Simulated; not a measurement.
CsCaH3:
```xyz
5
Lattice="4.5405 0.0000 0.0000 0.0000 4.5405 0.0000 0.0000 0.0000 4.5405" Properties=species:S:1:pos:R:3 pbc="T T T"
Cs     0.0000     0.0000     0.0000
Ca     2.2703     2.2703     2.2703
H      2.2703     0.0000     2.2703
H      0.0000     2.2703     2.2703
H      2.2703     2.2703     0.0000
```

Relaxed with PBEsol.

Question: Give the optical modes at the zone centre with their infrared activity from DFPT, DFT-PBEsol with PAW potentials.

Answer: Transverse frequencies, without the LO–TO term; a row sums one degenerate level.

```csv
ω (cm⁻¹),degeneracy,IR ((D/Å)²/amu),activity,symmetry
114,3,0.53,IR,T1u
434,3,0.00,IR-inactive,T2u
464,3,145.80,IR,T1u
1044,3,72.08,IR,T1u
```

Question: How high does the top mode go among those that the LO–TO term moves?

Answer: 1139 cm⁻¹ for q along x.

Space group Pm-3m (cubic perovskite). The first step of the workflow began from a Materials Project structure, measured or hypothetical; the Crystallography Open Database copy checked does not list it. Whether it is the stable phase at ambient conditions was not checked. The PBEsol relaxation kept the symmetry of its start; phonons on a q-mesh show no instability. Scalar-relativistic: spin–orbit coupling is off unless named, which matters more the heavier the elements.

Potentials: the later of the program's two PAW sets.
